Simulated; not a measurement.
An input:

Input:
```yaml
crystal:
  lattice:
    - [-1.4070855565, 1.4070855565, 1.4070855565]
    - [1.4070855565, -1.4070855565, 1.4070855565]
    - [1.4070855565, 1.4070855565, -1.4070855565]
  atoms:
    - { symbol: Cr, position: [0.0, 0.0, 0.0] }
kpoints:
  mp_grid: { grid: [20, 20, 20] }
  band_path:
    path:
      - [[0.0, 0.0, 0.0], [0.5, -0.5, 0.5], [0.0, 0.0, 0.5], [0.0, 0.0, 0.0], [0.25, 0.25, 0.25], [0.5, -0.5, 0.5]]  # Γ-H-N-Γ-P-H
      - [[0.25, 0.25, 0.25], [0.0, 0.0, 0.5]]  # P-N
    npoints: 18
basis: { xc_grid: 2 }
hamiltonian:
  xc: pbesol
  pseudopotentials: { kind: paw }
scf:
  n_extra_bands: 8
  convergence: { dr2_threshold: 0.0000000001 }
  occupations: { method: gaussian, width: 0.1 }
checkpoint: { write: metal.run }
output:
  forces: true
  stress: true
  eigenvalues: true
  cutoff_correction: 700 eV
  dos:
    e_range: [-15.0, 12.0]
    de: 0.05
    nscf_kmesh: { grid: [31, 31, 31] }
    projected: { site_lists: { cell: [Cr] } }
```

Problem. How many symmetry operations and irreducible k-points will the run report?

Solution. 48 operations, 256 of 8000 k-points.

Problem. With a cutoff of 420 eV, how many plane waves at Γ?

Solution. 225.

It took around 12 core-seconds (rough) on shared server cores.

Space group Im-3m (bcc (W type)). The cell was relaxed with PBEsol under the symmetry of its start. No spin polarisation was allowed. Textbook magnetic order: a spin-density-wave antiferromagnet.

Potentials: the later of the program's two PAW sets.

The program is a plane-wave DFT code.
